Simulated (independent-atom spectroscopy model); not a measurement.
X-ray reflectivity of Pd / GaN

Model calculation of the specular X-ray reflectivity by Parratt recursion with Névot-Croce roughness and Henke factors; no beam divergence or background; θ is the grazing angle of incidence, not 2θ. Photon energy 8047.8 eV; layers from the top.

| layer | density (g/cm³) | thickness (nm) | roughness of its top (nm) |
| --- | --- | --- | --- |
| Pd | 11.83 | 8.17 | 0.13 |
| GaN | 6.15 | substrate | 0.89 |

(θ (°), log₁₀ R): (0.100, -0.02), (0.150, -0.03), (0.200, -0.04), (0.250, -0.05), (0.300, -0.07), (0.350, -0.12), (0.400, -0.20), (0.450, -0.33), (0.500, -0.51), (0.550, -0.78), (0.600, -1.15), (0.650, -1.61), (0.700, -2.03), (0.750, -2.12), (0.800, -2.04), (0.850, -2.00), (0.900, -2.04), (0.950, -2.15), (1.000, -2.30), (1.050, -2.50), (1.100, -2.70), (1.150, -2.87), (1.200, -2.95), (1.250, -2.96), (1.300, -2.96), (1.350, -2.97), (1.400, -3.01), (1.450, -3.08), (1.500, -3.17), (1.550, -3.27), (1.600, -3.37), (1.650, -3.45), (1.700, -3.51), (1.750, -3.55), (1.800, -3.58), (1.850, -3.61), (1.900, -3.65), (1.950, -3.70), (2.000, -3.75), (2.050, -3.81), (2.100, -3.86), (2.150, -3.92), (2.200, -3.96), (2.250, -4.00), (2.300, -4.04), (2.350, -4.08), (2.400, -4.12), (2.450, -4.16), (2.500, -4.20), (2.550, -4.24), (2.600, -4.28), (2.650, -4.31), (2.700, -4.35), (2.750, -4.39), (2.800, -4.42), (2.850, -4.46), (2.900, -4.49), (2.950, -4.53), (3.000, -4.56), (3.050, -4.59)

The reflectivity stays below one half from 0.45° on. Away from its ends the grid shows 1 minimum deeper than 0.02 in log₁₀ R, and log₁₀ R is -4.6 at 3.05°.
